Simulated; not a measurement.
CuCl:
```
CELL_PARAMETERS angstrom
      0.00000     2.67873     2.67873
      2.67873     0.00000     2.67873
      2.67873     2.67873     0.00000
ATOMIC_POSITIONS crystal
  Cu 0.00000 0.00000 0.00000
  Cl 0.75000 0.75000 0.75000
```

Relaxed with r²SCAN. Special points in fractions of this cell's reciprocal vectors: Γ (0.000, 0.000, 0.000); X (0.500, 0.000, 0.500); U (0.625, 0.250, 0.625); K (0.375, 0.375, 0.750); L (0.500, 0.500, 0.500); W (0.500, 0.250, 0.750).

**Question.** List the band energies nearest the valence-band maximum at these points for r²SCAN in a plane-wave PAW code.

**Answer.** In eV from the valence-band maximum; about four levels below and three above (degenerate sets whole), none deeper than 8.9 eV; … stands for higher levels left out; points with the same levels are listed once.

```json
[
 {"k": "Γ", "below": "-1.58 -1.58 0.00 0.00 0.00", "above": "0.97 …"},
 {"k": "X", "below": "-1.44 -1.37 -1.18 -1.18", "above": "3.65 4.86 9.39"},
 {"k": "U", "below": "-1.50 -1.41 -1.08 -0.94", "above": "4.49 5.61 8.49"},
 {"k": "L", "below": "-1.50 -1.50 -1.44 -0.60 -0.60", "above": "3.35 7.30 …"},
 {"k": "W", "below": "-1.67 -1.38 -1.18 -0.84", "above": "5.29 5.85 7.96"}
]
```

Space group F-43m (zinc blende). The cell was relaxed with r²SCAN under the symmetry of its start; phonons on a q-mesh show no instability. No spin polarisation was allowed.

Potentials: the later of the program's two PAW sets.
